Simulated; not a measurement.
Ba2ZnN2:
```xyz
5
Lattice="-2.0622 2.0622 6.3974 2.0622 -2.0622 6.3974 2.0622 2.0622 -6.3974" Properties=species:S:1:pos:R:3 pbc="T T T"
Ba     0.0000     0.0000     8.3866
Ba     0.0000     0.0000     4.4081
Zn     0.0000     0.0000     0.0000
N      0.0000     0.0000    10.9787
N      0.0000     0.0000     1.8160
```

Relaxed with PBEsol. Special points in fractions of this cell's reciprocal vectors: Γ (0.000, 0.000, 0.000); X (0.000, 0.000, 0.500); P (0.250, 0.250, 0.250); N (0.000, 0.500, 0.000); M (0.500, 0.500, -0.500); S (0.276, 0.724, -0.276); S0 (-0.276, 0.276, 0.276); R (-0.052, 0.052, 0.500); G (0.500, 0.500, -0.052).

Question: List the band energies nearest the valence-band maximum at these points for the unnamed program at the PBEsol with spin–orbit coupling level (PAW).

Answer: In eV from the valence-band maximum; about four levels below and three above (degenerate sets whole), none deeper than 8.9 eV; points with the same levels are listed once.

```tsv
k	below	above
Γ	-0.13 -0.13 0.00 0.00	0.88 0.88 1.14 1.14
X	-0.35 -0.35 -0.05 -0.05	0.36 0.36 2.07 2.07
P	-0.22 -0.22 -0.08 -0.08	0.89 0.89 0.90 0.90
N	-1.67 -1.67 -1.19 -1.19	1.61 1.61 2.96 2.96
M	-0.34 -0.34 -0.28 -0.28	0.90 0.90 2.52 2.52
S	-1.58 -1.58 -1.19 -1.19	1.33 1.33 3.26 3.26
R	-0.37 -0.37 -0.16 -0.16	0.38 0.38 2.10 2.10
```

Space group I4/mmm. The workflow started from a Materials Project entry (that database holds measured and hypothetical structures alike); the Crystallography Open Database files this formula in space group No. 139, but the cells were not matched. Whether it is the stable phase at ambient conditions was not checked. The cell was relaxed with PBEsol under the symmetry of its start; its stability against distortions is not shown here.

Potentials: the later of the program's two PAW sets.
